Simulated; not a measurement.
hypothetical YbSi2 (fluorite)

```
CELL_PARAMETERS angstrom
      0.00000     3.21574     3.21574
      3.21574     0.00000     3.21574
      3.21574     3.21574     0.00000
ATOMIC_POSITIONS crystal
  Yb 0.00000 0.00000 0.00000
  Si 0.25000 0.25000 0.25000
  Si 0.75000 0.75000 0.75000
```

Scan: atom 1 (Yb, nearest neighbour Si at 2.785 Å; its periodic images, 4.5 Å or more away, move with it) is displaced along Cartesian [110], direction (0.707, 0.707, 0.000) in Cartesian axes, by s. The other atoms stay.

Computed with r2SCAN (plane waves to 500 eV, PAW, scalar-relativistic). k mesh 10×10×10 (Γ-centred), Fermi-Dirac smearing 0.05 eV. Energies are smeared free energies. With partly filled bands, energies and forces of such displacements shift with the k mesh and the smearing. YbSi2 is run without spin polarisation. YbSi2 was placed on the fluorite prototype; in this space group it isn't among the measured cells at hand, so it is a hypothetical phase, unless it forms under other conditions. YbSi2 was relaxed with its symmetry unable to fall. The f-shell state is unchecked: a lower one may exist. ΔE is measured from the undisplaced structure. The last digit holds for this mesh only.

| s (Å) | ΔE (meV/cell) |
|---|---|
| -0.560 | 1640.7 |
| -0.448 | 1009.9 |
| -0.336 | 549.1 |
| -0.224 | withheld |
| -0.112 | 58.4 |
| 0.000 | 0.0 |
| 0.112 | 58.4 |
| 0.224 | withheld |
| 0.336 | 549.1 |
| 0.448 | 1009.9 |
| 0.560 | 1640.7 |

Problem. Fit an even polynomial form (powers 2, 4, 6) to the given rows and predict ΔE at s = -0.224.

Solution. Least squares on the 9 given rows: ΔE = (4631)·s² + (2139)·s⁴ + (-714.1)·s⁶, in meV/cell with s in Å; root-mean-square residual 0.05 meV/cell. At -0.224 the fit gives 237.7 meV/cell; the calculation gives 237.7 meV/cell, the same to the digits shown. The quadratic term alone would give 232.4 meV/cell.

(For displaced atoms, the force is minus the slope of the energy, and its curvature is a force constant, which sets phonon frequencies.)
